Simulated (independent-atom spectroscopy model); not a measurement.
Calculated: angle-resolved photoelectron peak ratio of a uniform film on a substrate, with effective attenuation lengths from TPP-2M inelastic mean free paths (nominal band gaps) corrected for elastic scattering by the single-scattering albedo, Dirac-Hartree-Slater cross sections, magic-angle geometry in the dipole approximation. Angles are from the surface normal. Film IrO₂ (10.45 g/cm³) on SiO₂ (2.2 g/cm³), photon energy 9251.7 eV, peaks Ir 3p3/2 (film) and Si 1s (substrate).

Attenuation lengths: 6.11 nm for the film peak in the film, 6.68 nm for the substrate peak in the film and 15.2 nm in the substrate.

Problem. The model is R = R∞·[1 − exp(−d/(L_f cos θ))]/exp(−d/(L_s cos θ)), with L_f and L_s the lengths of the film and substrate peaks in the film, and R∞ = 2.817 the ratio of the two bulk signals. How thick is the film?

```csv
emission angle (°),film/substrate ratio
0,24.3
10,25.2
20,28.5
30,35.4
40,50.6
45,65.3
50,90.5
55,139
```

Solution. d = 15 nm. At normal emission 1 − exp(−d/L_f) = 0.914 and exp(−d/L_s) = 0.106, which gives R ≈ 24.3.
